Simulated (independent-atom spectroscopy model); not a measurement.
## RbErSe₂: microprobe k-ratios

Material: RbErSe₂, density 5.806 g/cm³ (from a cell in the Crystallography Open Database). k-ratios are calculated against notional pure-element standards by Monte Carlo with 8000 tracks; absorption is included, secondary fluorescence is not, and H to Be give no line.

Beam 20 keV at normal incidence, take-off angle 52.5°.

```csv
line,mass share (%),k-ratio,k / mass fraction,escaping fraction,mean depth (nm)
Rb Lα,20.8,0.102,0.49,0.35,510
Er Lα,40.7,0.382,0.94,0.96,390
Se Lα,38.5,0.370,0.96,0.64,520
```

Run: 0.93 s of CPU time on 1 thread of Intel(R) Xeon(R) Processor @ 2.60GHz (shared host), peak memory 0.87 GiB. The time includes the standards where they had not yet been cached.
